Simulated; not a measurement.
Li2Se:
```cif
data_Li2Se
_chemical_formula_sum 'Li2 Se1'
_space_group_name_H-M_alt 'P 1'
_space_group_IT_number 1
_cell_length_a 4.13582
_cell_length_b 4.13582
_cell_length_c 4.13582
_cell_angle_alpha 60.000
_cell_angle_beta 60.000
_cell_angle_gamma 60.000
loop_
_space_group_symop_operation_xyz
  'x, y, z'
loop_
_atom_site_label
_atom_site_type_symbol
_atom_site_fract_x
_atom_site_fract_y
_atom_site_fract_z
_atom_site_occupancy
Li1 Li 0.25000 0.25000 0.25000 1
Li2 Li 0.75000 0.75000 0.75000 1
Se1 Se 0.00000 0.00000 0.00000 1
```

Relaxed with LDA.

### Question
Decompose the optical modes at the zone centre into irreducible representations, and say which are infrared and Raman allowed.

### Answer
Point group m-3m: Γ_opt = T1u + T2g. Infrared: T1u. Raman: T2g.

### Question
Assign frequencies (DFPT, the unnamed program at the LDA level (PAW); without the LO–TO term).

### Answer
T1u 302, T2g 364 cm⁻¹.

Space group Fm-3m (anti-fluorite). The LDA relaxation kept the symmetry of its start; phonons on a q-mesh show no instability.

Potentials: the later of the program's two PAW sets.
